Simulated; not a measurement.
# AlC₂N: computed property card

AlC₂N:
```cif
data_C6Al3N3
_chemical_formula_sum 'Al3 N3 C6'
_space_group_name_H-M_alt 'R3m :H'
_space_group_IT_number 160
_space_group_name_Hall 'R 3 -2"'
_cell_length_a 2.93755
_cell_length_b 2.93755
_cell_length_c 14.34725
_cell_angle_alpha 90.000
_cell_angle_beta 90.000
_cell_angle_gamma 120.000
loop_
_atom_site_label
_atom_site_type_symbol
_atom_site_symmetry_multiplicity
_atom_site_Wyckoff_symbol
_atom_site_fract_x
_atom_site_fract_y
_atom_site_fract_z
_atom_site_occupancy
Al1 Al 3 a 0.00000 0.00000 0.00161 1
N1 N 3 a 0.00000 0.00000 0.86885 1
C1 C 3 a 0.00000 0.00000 0.48702 1
C2 C 3 a 0.00000 0.00000 0.39249 1
```
(The calculation used a cell of 4 atoms; values per cell refer to that cell.)

Space group R3m (No. 160); conventional cell a = 2.9376 Å, b = 2.9376 Å, c = 14.3472 Å, α = 90.00°, β = 90.00°, γ = 120.00°.

Method: PBEsol (plane waves, PAW). Geometry: relaxed at this level of theory. Other levels are named where they apply.

### Cell and energy

```json
{
  "volume_per_atom": "8.93 Å³",
  "density": "3.02 g/cm³",
  "Formation energy from the elements (no fitted shifts)": "833 meV/atom"
}
```

### Electronic structure

```json
{
 "electronic_character": "metallic (no gap)",
 "Density of states at the Fermi level": "0.07 states/eV per atom (mean over ±0.08 eV)"
}
```

### Mechanics

```json
{
 "Bulk modulus (Birch–Murnaghan fit)": "168 GPa",
 "Pressure derivative B′": "4.0"
}
```

### Phonons

```json
{
  "highest_zone_centre_frequency": "1417 cm^-1",
  "zone_centre_stability": "unstable, softest mode 596i cm⁻¹"
}
```

The start of the workflow was typed in or built on a structure type; neither database checked (COD, Materials Project) lists it. Its standing as an ambient phase is unchecked. The cell was relaxed with PBEsol under the symmetry of its start. Its formation energy is positive at this level, so the cell may be metastable or incomplete. As this level gives no gap, phonon frequencies hold no LO–TO term and depend on the k-mesh and smearing (Fermi–Dirac, 0.1 eV here). The references are the lowest solids computed at this level, not always the standard phases (solids in place of the gases).

Potentials: the earlier of the program's two PAW sets. The files were generated under PBE; for other functionals the program regenerates the frozen cores, and for LDA and PBEsol the local potential too.
